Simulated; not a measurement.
Li2O2:
```yaml
crystal:
  lattice:
    - [3.11211, 0.00000, 0.00000]
    - [-1.55605, 2.69516, 0.00000]
    - [0.00000, 0.00000, 7.59441]
  atoms:
    - { symbol: Li, position: [0.00000, 0.00000, 0.00000] }
    - { symbol: Li, position: [0.00000, 0.00000, 0.50000] }
    - { symbol: Li, position: [0.33333, 0.66667, 0.25000] }
    - { symbol: Li, position: [0.66667, 0.33333, 0.75000] }
    - { symbol: O, position: [0.33333, 0.66667, 0.64939] }
    - { symbol: O, position: [0.66667, 0.33333, 0.35061] }
    - { symbol: O, position: [0.66667, 0.33333, 0.14939] }
    - { symbol: O, position: [0.33333, 0.66667, 0.85061] }
```

Relaxed with r²SCAN. Special points in fractions of this cell's reciprocal vectors: Γ (0.000, 0.000, 0.000); M (0.500, 0.000, 0.000); K (0.333, 0.333, 0.000); A (0.000, 0.000, 0.500); L (0.500, 0.000, 0.500); H (0.333, 0.333, 0.500).

### Question
List the band energies nearest the valence-band maximum at these points for DFT-r²SCAN with PAW potentials.

### Answer
In eV from the valence-band maximum; about four levels below and three above (degenerate sets whole), none deeper than 8.9 eV; points with the same levels are listed once.

| k | below | above |
|---|---|---|
| Γ | -0.28 -0.28 -0.01 -0.01 | 2.83 5.26 7.07 |
| M | -2.28 -2.17 -1.00 -0.16 | 3.74 4.80 8.78 |
| K | -1.91 -1.91 -1.64 -1.05 | 4.35 4.35 10.79 |
| A | -0.14 -0.14 -0.14 -0.14 | 4.07 4.07 7.57 7.57 |
| L | -1.98 -1.98 -0.56 -0.56 | 4.07 4.07 9.39 9.39 |
| H | -1.58 -1.58 -1.34 -1.34 | 4.14 4.14 11.08 11.08 |

Space group P6_3/mmc. The first step of the workflow began from a Materials Project structure, measured or hypothetical; the Crystallography Open Database files this formula in space group No. 194, but the cells were not matched. Whether it is the stable phase at ambient conditions was not checked. The r²SCAN relaxation kept the symmetry of its start; its stability against distortions is not shown here.

Potentials: the later of the program's two PAW sets.
